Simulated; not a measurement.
Crystals of one structure type (fluorite or antifluorite type) and one family of elements, relaxed and computed with an electronic-structure code at the PBE level (PAW).

```
crystal  V (Å³/atom)  B₀ by P(V) fit (GPa)
-------  -----------  --------------------
MoSe2          19.86                   113
WSe2           19.87                     ?
Te2Mo          24.56                  91.3
Te2W           24.59                  99.3
```

Task: Fit a straight line to ln B₀ against ln V and predict the withheld value.

Result: Least squares on the 3 shown rows: ln B₀ = -0.80 × ln V + (7.118), with a scatter of 3 %. For WSe2 this gives 113. The run itself gave 125, outside the scatter: a line in volume alone leaves out the metal. At nearly equal volume the W compound is stiffer than the Mo one, in the tellurides as in the selenides. The three rows also span only two distinct volumes, so their scatter is no measure of how well the line predicts.

Constructed cells (a structure type filled with these elements, in neither database checked): MoSe2, fluorite or antifluorite type; WSe2, fluorite or antifluorite type; Te2Mo, fluorite or antifluorite type; Te2W, fluorite or antifluorite type. Not the usual ambient phase: MoSe2, fluorite or antifluorite type; WSe2, fluorite or antifluorite type; Te2Mo, fluorite or antifluorite type; Te2W, fluorite or antifluorite type. All cells were relaxed under the symmetry of their starts (and spin orders); stability against distortions was not tested throughout. Rows with no word on spin ran without spin polarisation. Spin–orbit coupling is left out wherever it is not named.

Potentials: the later of the program's two PAW sets.
